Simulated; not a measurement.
## Data sheet: CdSe (DFT)

CdSe:
```cif
data_CdSe
_chemical_formula_sum 'Se1 Cd1'
_space_group_name_H-M_alt 'P 1'
_space_group_IT_number 1
_cell_length_a 3.97933
_cell_length_b 3.97933
_cell_length_c 3.97933
_cell_angle_alpha 60.000
_cell_angle_beta 60.000
_cell_angle_gamma 60.000
loop_
_space_group_symop_operation_xyz
  'x, y, z'
loop_
_atom_site_label
_atom_site_type_symbol
_atom_site_fract_x
_atom_site_fract_y
_atom_site_fract_z
_atom_site_occupancy
Se1 Se 0.00000 0.00000 0.00000 1
Cd1 Cd 0.50000 0.50000 0.50000 1
```

Space group Fm-3m (No. 225), rock salt; conventional cell a = b = c = 5.6276 Å, α = β = γ = 90.00°.

Method: PBEsol (plane waves, PAW). Geometry: relaxed at this level of theory. Other levels are named where they apply.

Cell and energy:

- Volume per atom: 22.28 Å³
- Density: 7.13 g/cm³
- Formation energy from the elements (no fitted shifts): -0.48 eV/atom

Electronic structure:

- Electronic character: metallic (no gap)
- Density of states at the Fermi level: 0.18 states/eV per atom (mean over ±0.08 eV)

Mechanics:

- Bulk modulus (Birch–Murnaghan fit): 71.1 GPa
- Pressure derivative B′: 4.8
- Elastic constants (relaxed ions, GPa): C11 = 125, C12 = 44.1, C44 = 26.5
- Mechanical stability: stable (all eigenvalues of C positive)
- Hill bulk and shear moduli: 71.1 and 31.5 GPa
- Young's modulus: 82.2 GPa
- Poisson's ratio: 0.31
- Debye temperature from the elastic constants: 248 K

Phonons:

* **Highest zone-centre frequency**: 100 cm⁻¹
* **Zone-centre stability**: no imaginary mode at Γ

This is a known high-pressure phase of the composition, computed here at zero pressure and temperature. The cell was relaxed with PBEsol under the symmetry of its start. As this level gives no gap, shear constants depend on the k-mesh and smearing (Fermi–Dirac, 0.1 eV here). As this level gives no gap, phonon frequencies hold no LO–TO term and depend on the k-mesh and smearing (Fermi–Dirac, 0.1 eV here). The references are the lowest solids computed at this level, not always the standard phases. Scalar-relativistic: spin–orbit coupling is off unless named, which matters more the heavier the elements.

Potentials: the later of the program's two PAW sets.
